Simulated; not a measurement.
Input file for the program:

Input:
```yaml
crystal:
  lattice:
    - [0.0, 2.3939196436, 2.3939196436]
    - [2.3939196436, 0.0, 2.3939196436]
    - [2.3939196436, 2.3939196436, 0.0]
  atoms:
    - { symbol: Co, position: [0.0, 0.0, 0.0] }
    - { symbol: Al, position: [0.5, 0.5, 0.5] }
kpoints:
  mp_grid: { grid: [15, 15, 15] }
  band_path:
    path:
      - [[0.0, 0.0, 0.0], [0.5, 0.0, 0.5], [0.625, 0.25, 0.625]]  # Γ-X-U
      - [[0.375, 0.375, 0.75], [0.0, 0.0, 0.0], [0.5, 0.5, 0.5], [0.5, 0.25, 0.75], [0.5, 0.0, 0.5]]  # K-Γ-L-W-X
    npoints: 18
basis: { xc_grid: 2 }
hamiltonian:
  xc: pbe
  pseudopotentials: { paw: { folder: ./paw }, kind: paw }
scf:
  n_extra_bands: 8
  convergence: { dr2_threshold: 0.0000000001 }
  occupations: { method: gaussian, width: 0.1 }
checkpoint: { write: metal.run }
output:
  forces: true
  stress: true
  eigenvalues: true
  cutoff_correction: 700 eV
  dos:
    e_range: [-15.0, 12.0]
    de: 0.05
    nscf_kmesh: { grid: [22, 22, 22] }
    projected: { site_lists: { cell: [Al, Co] } }
```

Output (shortened):

```
Pseudopotential: Co, paw, valence charge 17
Pseudopotential: Al, paw, valence charge 3
Functional definition: PBE
Crystal: 2 atoms, lattice volume = 27.438 Å³
Basis set: ecut = 420 eV, 537 PW (Γ), exchange–correlation on 48×48×48 points (8 copies of the dense FFT grid, shifted against one another)
Bands: 18, of which v1, the nominal top of the filled ones, is band 10 counted from 1 (9 counted from 0)
Symmetry: 48 space group operations
Space group: Fm-3m (ITA 225), of the structure as read, at distance tolerance 3.0e-5 Å
k-points: 120 of 3375
SCF iter   1: F=—  HF=-5663.928048 eV  |F-HF|=—  |Δ(HF+E_count)|=         —  Δρ=1.84e-1  dr2=7.20e0  ethr=3.10e-3  ⟨swp⟩=4.7  Hψ=9739  notcnv=0  defer=55
preconditioner: auto → none
SCF iter   2: F=—  HF=-5663.656772 eV  |F-HF|=—  |Δ(HF+E_count)|=   2.71e-1  Δρ=1.32e-1  dr2=4.02e0  ethr=3.10e-3  ⟨swp⟩=2.0  Hψ=3790  notcnv=0  defer=260
SCF iter   3: F=—  HF=-5663.200888 eV  |F-HF|=—  |Δ(HF+E_count)|=   4.56e-1  Δρ=3.51e-2  dr2=2.81e-1  ethr=3.10e-3  ⟨swp⟩=2.2  Hψ=3080  notcnv=0  defer=260
SCF iter   4: F=—  HF=-5663.170031 eV  |F-HF|=—  |Δ(HF+E_count)|=   3.09e-2  Δρ=5.71e-3  dr2=3.24e-3  ethr=1.41e-3  ⟨swp⟩=2.0  Hψ=3799  notcnv=0  defer=259
SCF iter   5: F=—  HF=-5663.174716 eV  |F-HF|=—  |Δ(HF+E_count)|=   4.68e-3  Δρ=1.92e-3  dr2=9.11e-4  ethr=1.62e-5  ⟨swp⟩=2.2  Hψ=2714  notcnv=0  defer=259
SCF iter   6: F=—  HF=-5663.174619 eV  |F-HF|=—  |Δ(HF+E_count)|=   9.74e-5  Δρ=2.97e-4  dr2=2.15e-5  ethr=4.56e-6  ⟨swp⟩=1.0  Hψ=1901  notcnv=0  defer=259
SCF iter   7: F=—  HF=-5663.174608 eV  |F-HF|=—  |Δ(HF+E_count)|=   1.10e-5  Δρ=1.56e-5  dr2=6.20e-8  ethr=1.08e-7  ⟨swp⟩=1.3  Hψ=1946  notcnv=0  defer=259
SCF iter   8: F=—  HF=-5663.174610 eV  |F-HF|=—  |Δ(HF+E_count)|=   2.34e-6  Δρ=2.52e-6  dr2=1.62e-9  ethr=3.10e-10  ⟨swp⟩=2.0  Hψ=2519  notcnv=0  defer=259
SCF iter  10: F=-5663.174610 eV  HF=-5663.174610 eV  |F-HF|=1.36e-11  |Δ(HF+E_count)|=  1.09e-11  Δρ=2.03e-7  dr2=1.27e-11  ethr=1.00e-12  ⟨swp⟩=3.0  Hψ=4596  notcnv=0
SCF 1 converged in 10 iterations: F = -5663.174610 eV  dr2 = 1.27e-11
NSCF: frozen V_eff on 110 k-points
NSCF: frozen V_eff on 328 k-points
SCF converged after 10 iterations
Free energy (F): -5663.174610 eV
Harris-Foulkes:  -5663.174610 eV  (|F-HF|=1.36e-11)
Internal energy: -5663.167420 eV  (E = F + TS)
E sigma→0 (E₀):  -5663.171015 eV
Entropy (-TS):   -0.007190 eV (-3.595 meV/atom)
Estimated correction to a cutoff of 700 eV: -0.002674 eV
Fermi energy:    11.575036 eV
--- Per-component energies (eV) ---
  E_band       = -330.045550
  E_kinetic    = 320.208072
  E_local      = -3690.864797  (includes V_loc(G=0)·N_el)
  E_nonlocal   = 454.946113
  E_hartree    = 1655.314289
  E_xc         = -129.333132
  E_vxc        = -147.025733  (∫ρ·V_xc dr)
  E_paw        = -2051.701306  (= ΣΔE_a)
  E_vpaw       = -577.937507  (= ΣTr[D̂ρ^β])
  E_aug_tail   = -0.000012  (compensation charges beyond the density's cutoff)
  E_ewald      = -2221.736647
  E_smearing   = -0.007190  (= −TS)
  E_closure    =  0.000000  (closes the sum)
  Σ components = -5663.174610   (vs F -5663.174610, Δ=0.00e0)
  [band-id]    e_kinetic+e_local+e_nonlocal+2·e_hartree+e_vxc+e_vpaw+e_augmentation_tail = -330.045286   (vs E_band -330.045550, Δ=2.64e-4)
--- Forces (eV/Å), atoms counted from 1 ---
  atom   1  Co     0.00000000     0.00000000     0.00000000
  atom   2  Al     0.00000000     0.00000000     0.00000000
  max |Σ_I F_I| component: 0.0 eV/Å
--- Stress (GPa, compression-positive) ---
        0.007495       0.000000       0.000000
        0.000000       0.007495       0.000000
        0.000000       0.000000       0.007495
  P = ⅓ Tr σ = 0.0075 GPa (0.075 kbar)
--- Band table (eV; the first three rows and the last of 120) ---
  k-point 0: bands = ["-82.5551", "-45.8965", "-45.8965", "-45.8965", "1.8137", "10.1665", "10.1665", "10.1665", "10.3110", "10.3110", "18.8525", "18.8525", "18.8525", "22.7108", "22.7108", "22.7108", "23.3226", "27.2444"]
  k-point 1: bands = ["-82.5551", "-45.8969", "-45.8966", "-45.8966", "1.9030", "10.1236", "10.1811", "10.1811", "10.2990", "10.2990", "18.2394", "18.8333", "18.8333", "22.1308", "22.8431", "22.8431", "24.4156", "26.0532"]
  k-point 2: bands = ["-82.5550", "-45.8981", "-45.8968", "-45.8968", "2.1696", "9.9928", "10.1524", "10.1524", "10.3386", "10.3386", "16.8675", "18.7880", "18.7880", "21.7272", "23.1258", "23.1258", "24.9009", "24.9009"]
  k-point 119: bands = ["-82.5544", "-45.9032", "-45.9028", "-45.9005", "7.3908", "8.6085", "8.6339", "9.6873", "11.2222", "11.6145", "12.0321", "12.2891", "13.4580", "22.2054", "23.6346", "23.6671", "24.2647", "30.4143"]
```

Cost: about 11 core-seconds (a rough figure) on shared cores.

The start of the workflow was typed in or built on a structure type; neither database checked (COD, Materials Project) lists it. Whether it is the stable phase at ambient conditions was not checked. Symmetry was held in the PBE relaxation; whether a distortion lowers the energy is not shown. The run is not spin-polarised. Its formation energy is positive at this level, so the cell may be metastable or incomplete.

Potentials: the earlier of the program's two PAW sets.

The program is a plane-wave DFT code.
